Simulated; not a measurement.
The relaxed structure here is a generated cell of GaCuSe2: the first start was made by placing the elements on the sites of a structure type, and the end was not matched to a known phase here, so it may be hypothetical. Known forms of GaCuSe2 include space group No. 122.

One stationary structure of GaCuSe₂. Level of theory: r2SCAN (plane waves to 500 eV, PAW, scalar-relativistic).

```
CELL_PARAMETERS angstrom
      1.85977     1.07374     6.06776
     -1.85977     1.07374     6.06776
      0.00000    -2.14748     6.06776
ATOMIC_POSITIONS crystal
  Cu 0.00000 0.00000 0.00000
  Ga 0.50000 0.50000 0.50000
  Se 0.25129 0.25129 0.25129
  Se 0.74871 0.74871 0.74871
```

Q: Find the space group and the Wyckoff positions (tolerance 0.01 Å).

A: Space group R-3m, hexagonal axes (No. 166); a = 3.7195 Å, b = 3.7195 Å, c = 18.2033 Å, α = 90.00°, β = 90.00°, γ = 120.00°

```
atom  site  symmetry       x       y       z
----  ----  --------  ------  ------  ------
Cu      3a       -3m  0.0000  0.0000  0.0000
Ga      3b       -3m  0.0000  0.0000  0.5000
Se      6c        3m  0.0000  0.0000  0.2513
```

This is the AFLOW prototype ABC2_hR4_166_a_b_c (F5_1, as in NaCrS2).

Q: Give the shortest distances between elements (the closest pairs, up to four, under 3.6 Å).

A: Cu–Se 2.62 Å; Ga–Se 2.64 Å.

| Item | Result |
|---|---|
| Volume per atom | 18.18 Å³ |
| Band gap | zero (metallic) |
| Density of states at the Fermi level | about 0.45 states/eV/atom (0.05 eV Fermi–Dirac broadening, 15×15×15 k-mesh) |

No spin polarisation in the result.

The run could not lose the symmetry of its start: the end is stationary, and may be a saddle point rather than a minimum.
